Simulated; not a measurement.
hypothetical MoS₂ (fluorite)

```xyz
3
Lattice="0.0000 2.9264 2.9264 2.9264 0.0000 2.9264 2.9264 2.9264 0.0000" Properties=species:S:1:pos:R:3 pbc="T T T"
Mo     0.0000     0.0000     0.0000
S      1.4632     1.4632     1.4632
S      4.3895     4.3895     4.3895
```

These are PBEsol (plane waves to 420 eV, PAW, scalar-relativistic) values and carry that method's errors. Harmonic phonons by density-functional perturbation theory on a 14×14×14 k mesh, in cm⁻¹ and rounded to 5; i marks imaginary ones, q is in fractions of the reciprocal vectors of the cell shown, and the three acoustic modes at Γ are left out. The program warned that its band solver left a few bands short of their tolerance. MoS2 was placed on the fluorite prototype; in this space group it isn't among the measured cells at hand, so it is a hypothetical phase, unless it forms under other conditions; the measured ambient cells at hand have space group No. 194. MoS2 was relaxed with its symmetry unable to fall. Relaxed MoS2 ends ferromagnetic. Other magnetic orders were not checked, so this need not be the ground state.

Question: Is the structure dynamically stable at Γ, L = (0.5, 0.0, 0.0), X = (0.5, 0.5, 0.0)?

Answer: Unstable at this level: the lowest mode is 180i cm⁻¹ at X = (0.5, 0.5, 0.0).

Question: List the wavenumbers at Γ, L = (0.5, 0.0, 0.0), X = (0.5, 0.5, 0.0), with degeneracies.

Answer: 
| q | wavenumbers (cm⁻¹) |
|---|---|
| Γ | 250 (×3), 285 (×3) |
| L = (0.5, 0.0, 0.0) | 105 (×2), 160, 175 (×2), 250, 260, 275 (×2) |
| X = (0.5, 0.5, 0.0) | 180i, 120 (×2), 185, 215 (×2), 290 (×2), 325 |
